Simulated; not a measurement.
Input file for the program:

Input:
```yaml
crystal:
  lattice:
    - [1.5606776695, 0.9010576726, 5.7666998944]
    - [-1.5606776695, 0.9010576726, 5.7666998944]
    - [0.0, -1.8021153452, 5.7666998944]
  atoms:
    - { symbol: Nb, position: [0.5, 0.5, 0.5] }
    - { symbol: Cu, position: [0.0, 0.0, 0.0] }
    - { symbol: N, position: [0.1053021254, 0.1053021254, 0.1053021254] }
    - { symbol: N, position: [0.8946978746, 0.8946978746, 0.8946978746] }
kpoints:
  mp_grid: { grid: [8, 8, 8] }
  band_path:
    path:
      - [[0.0, 0.0, 0.0], [0.5, 0.5, 0.5], [0.817056901, 0.182943099, 0.5]]  # Γ-T-H_2
      - [[0.5, -0.182943099, 0.182943099], [0.5, 0.0, 0.0], [0.0, 0.0, 0.0], [0.3414715495, -0.3414715495, 0.0]]  # H_0-L-Γ-S_0
      - [[0.6585284505, 0.0, 0.3414715495], [0.5, 0.0, 0.5], [0.0, 0.0, 0.0]]  # S_2-F-Γ
      - [VBM, CBM]
    npoints: 10
basis: { xc_grid: 2 }
hamiltonian:
  xc: pbesol
  pseudopotentials: { paw: { folder: ./paw }, kind: paw_fr }
magnetization: { noncollinear: true, spin_orbit: true }
scf:
  n_extra_bands: 12
  convergence: { dr2_threshold: 0.0000000001 }
  occupations: { method: gaussian, width: 0.01 }
checkpoint: { write: soc.run }
output: { eigenvalues: true }
```

Output (shortened):

```
basis.fft_grid_basis auto: the FFT boxes are laid along the combinations [[1, 0, -1], [0, 1, -1], [0, 0, 1]] of the cell's own vectors, 3.121, 3.121 and 6.042 …
Pseudopotential: Nb, paw, valence charge 13
Pseudopotential: Cu, paw, valence charge 19
Pseudopotential: N, paw, valence charge 5
Functional definition: PBEsol
non-collinear run that drives no moment, with spin-orbit …
Crystal: 4 atoms, lattice volume = 48.657 Å³
Basis set: ecut = 420 eV, 955 PW (Γ), FFT grids on a1−a3, a2−a3, a3, exchange–correlation on 48×48×90 points (8 copies of the dense FFT grid, shifted against one another)
Bands: 54, of which v1, the nominal top of the filled ones, is band 42 counted from 1 (41 counted from 0)
Symmetry: 12 space group operations + 12 with time reversal
k-points: 65 of 512
Projection manifold: j_resolved (fully-relativistic pseudo-atomic orbitals)
SCF iter   1: F=—  HF=-11847.385607 eV  |F-HF|=—  |Δ(HF+E_count)|=         —  Δρ=1.86e-1  dr2=1.48e1  dr2_m=0.00e0 (ungated)  ethr=3.10e-3  |M|=0.00e0 ∫|m|=0.00e0 μB  |m|>n=0.0e0 m-floor=0.0e0 τ_xc=0.0e0  β_m=0.30  ⟨swp⟩=6.2  Hψ=7960  notcnv=0  defer=6
preconditioner: auto → none
SCF iter   2: F=—  HF=-11845.681138 eV  |F-HF|=—  |Δ(HF+E_count)|=    1.70e0  Δρ=1.18e-1  dr2=4.95e0  dr2_m=0.00e0 (ungated)  ethr=3.10e-3  |M|=0.00e0 ∫|m|=0.00e0 μB  |m|>n=0.0e0 m-floor=0.0e0 τ_xc=0.0e0  β_m=0.26  ⟨swp⟩=3.2  Hψ=4120  notcnv=0  defer=292
SCF iter   3: F=—  HF=-11844.608269 eV  |F-HF|=—  |Δ(HF+E_count)|=    1.07e0  Δρ=4.19e-2  dr2=4.19e-1  dr2_m=0.00e0 (ungated)  ethr=3.10e-3  |M|=0.00e0 ∫|m|=0.00e0 μB  |m|>n=0.0e0 m-floor=0.0e0 τ_xc=0.0e0  β_m=0.26  ⟨swp⟩=2.0  Hψ=3614  notcnv=0  defer=314
SCF iter   4: F=—  HF=-11844.572356 eV  |F-HF|=—  |Δ(HF+E_count)|=   3.59e-2  Δρ=2.48e-2  dr2=1.27e-1  dr2_m=0.00e0 (ungated)  ethr=9.97e-4  |M|=0.00e0 ∫|m|=0.00e0 μB  |m|>n=0.0e0 m-floor=0.0e0 τ_xc=0.0e0  β_m=0.37  ⟨swp⟩=2.1  Hψ=2313  notcnv=0  defer=302
SCF iter   5: F=—  HF=-11844.573194 eV  |F-HF|=—  |Δ(HF+E_count)|=   8.38e-4  Δρ=1.57e-2  dr2=1.21e-1  dr2_m=0.00e0 (ungated)  ethr=3.02e-4  |M|=0.00e0 ∫|m|=0.00e0 μB  |m|>n=0.0e0 m-floor=0.0e0 τ_xc=0.0e0  β_m=0.33  ⟨swp⟩=2.3  Hψ=2548  notcnv=0  defer=302
SCF iter   6: F=—  HF=-11844.561380 eV  |F-HF|=—  |Δ(HF+E_count)|=   1.18e-2  Δρ=4.15e-3  dr2=7.01e-3  dr2_m=0.00e0 (ungated)  ethr=2.89e-4  |M|=0.00e0 ∫|m|=0.00e0 μB  |m|>n=0.0e0 m-floor=0.0e0 τ_xc=0.0e0  β_m=0.51  ⟨swp⟩=2.0  Hψ=2303  notcnv=0  defer=308
SCF iter   7: F=—  HF=-11844.560736 eV  |F-HF|=—  |Δ(HF+E_count)|=   6.44e-4  Δρ=1.27e-3  dr2=7.21e-4  dr2_m=0.00e0 (ungated)  ethr=1.67e-5  |M|=0.00e0 ∫|m|=0.00e0 μB  |m|>n=0.0e0 m-floor=0.0e0 τ_xc=0.0e0  β_m=0.49  ⟨swp⟩=2.2  Hψ=2427  notcnv=0  defer=308
SCF iter   8: F=—  HF=-11844.560639 eV  |F-HF|=—  |Δ(HF+E_count)|=   9.72e-5  Δρ=1.19e-4  dr2=3.86e-6  dr2_m=0.00e0 (ungated)  ethr=1.72e-6  |M|=0.00e0 ∫|m|=0.00e0 μB  |m|>n=0.0e0 m-floor=0.0e0 τ_xc=0.0e0  β_m=0.58  ⟨swp⟩=2.0  Hψ=2125  notcnv=0  defer=308
SCF iter  12: F=-11844.560639 eV  HF=-11844.560639 eV  |F-HF|=5.46e-12  |Δ(HF+E_count)|=  2.42e-10  Δρ=3.85e-7  dr2=2.95e-11  dr2_m=0.00e0 (ungated)  ethr=1.00e-12  |M|=0.00e0 ∫|m|=0.00e0 μB  |m|>n=0.0e0 m-floor=0.0e0 τ_xc=0.0e0  ⟨swp⟩=8.0  Hψ=6754  notcnv=0
SCF 1 converged in 12 iterations: F = -11844.560639 eV  dr2 = 2.95e-11
NSCF: frozen V_eff on 32 k-points
NSCF: frozen V_eff on 32 k-points
NSCF: frozen V_eff on 32 k-points
NSCF: frozen V_eff on 9 k-points
NSCF: frozen V_eff on 9 k-points
NSCF: frozen V_eff on 8 k-points
NSCF: frozen V_eff on 8 k-points
NSCF: frozen V_eff on 8 k-points
NSCF: frozen V_eff on 8 k-points
NSCF: frozen V_eff on 84 k-points
SCF converged after 12 iterations
Magnetization: |M| = 0.0000 μB,  M = (+0.0000, +0.0000, +0.0000) μB
Absolute magnetization: 0.0000 μB (∫|m|)
  site 0: m = (+0.0000, +0.0000, +0.0000) μB, |m| = 0.0000 μB  (R = 0.86 Å)
  site 1: m = (+0.0000, +0.0000, +0.0000) μB, |m| = 0.0000 μB  (R = 0.75 Å)
  site 2: m = (+0.0000, +0.0000, +0.0000) μB, |m| = 0.0000 μB  (R = 0.75 Å)
  site 3: m = (+0.0000, +0.0000, +0.0000) μB, |m| = 0.0000 μB  (R = 0.75 Å)
Free energy (F): -11844.560639 eV
Harris-Foulkes:  -11844.560639 eV  (|F-HF|=5.46e-12)
Internal energy: -11844.560639 eV  (E = F + TS)
E sigma→0 (E₀):  -11844.560639 eV
Fermi energy:    12.814189 eV
--- Per-component energies (eV) ---
  E_band       = -537.405053
  E_kinetic    = 890.375127
  E_local      = -6561.472450  (includes V_loc(G=0)·N_el)
  E_nonlocal   = 1055.867106
  E_hartree    = 2707.050890
  E_xc         = -350.105390
  E_vxc        = -437.661698  (∫ρ·V_xc dr)
  E_paw        = -5051.816532  (= ΣΔE_a)
  E_vpaw       = -898.617497  (= ΣTr[D̂ρ^β])
  E_aug_tail   = 0.002548  (compensation charges beyond the density's cutoff)
  E_ewald      = -4534.915242
  E_core_change = 0.453305  (= ΣΔE_core)
  E_smearing   =  0.000000  (= −TS)
  E_closure    =  0.000000  (closes the sum)
  Σ components = -11844.560639   (vs F -11844.560639, Δ=0.00e0)
  [band-id]    e_kinetic+e_local+e_nonlocal+2·e_hartree+e_vxc+e_vpaw+e_augmentation_tail = -537.405084   (vs E_band -537.405053, Δ=-3.11e-5)
--- Band table (eV; the first three rows and the last of 65) ---
  k-point 0: bands = ["-99.0996", "-99.0996", "-58.4082", "-58.4082", "-55.9156", "-55.9156", "-55.6639", "-55.6639", "-43.1029", "-43.1029", "-20.5031", "-20.5031", "-18.4876", "-18.4876", "-18.2160", "-18.2160", "-3.0261", "-3.0261", "-0.6731", "-0.6731", …
  k-point 1: bands = ["-99.0996", "-99.0996", "-58.4084", "-58.4084", "-55.9158", "-55.9158", "-55.6645", "-55.6645", "-43.0899", "-43.0899", "-20.5333", "-20.5333", "-18.5096", "-18.5096", "-18.2921", "-18.2921", "-2.7593", "-2.7593", "-0.8402", "-0.8402", …
  k-point 2: bands = ["-99.0995", "-99.0995", "-58.4091", "-58.4091", "-55.9162", "-55.9162", "-55.6659", "-55.6659", "-43.0582", "-43.0582", "-20.6174", "-20.6174", "-18.6163", "-18.6163", "-18.3987", "-18.3987", "-2.1331", "-2.1331", "-1.1924", "-1.1924", …
  k-point 64: bands = ["-99.0996", "-99.0996", "-58.4082", "-58.4082", "-55.9156", "-55.9156", "-55.6638", "-55.6638", "-43.1029", "-43.1029", "-20.5034", "-20.5034", "-18.4883", "-18.4883", "-18.2160", "-18.2160", "-2.7650", "-2.7650", "-1.1747", "-1.1747", …
```

Cost: roughly 90 core-seconds on shared cores.

Space group R-3m. The start of the workflow was typed in or built on a structure type; neither database checked (COD, Materials Project) lists it. Its standing as an ambient phase is unchecked. The cell was relaxed with PBEsol under the symmetry of its start; of distortions, only those at the zone centre were tested. The run is not spin-polarised.

Potentials: the earlier of the program's two PAW sets. The files were generated under PBE; for other functionals the program regenerates the frozen cores, and for LDA and PBEsol the local potential too.

The program is a plane-wave DFT code.
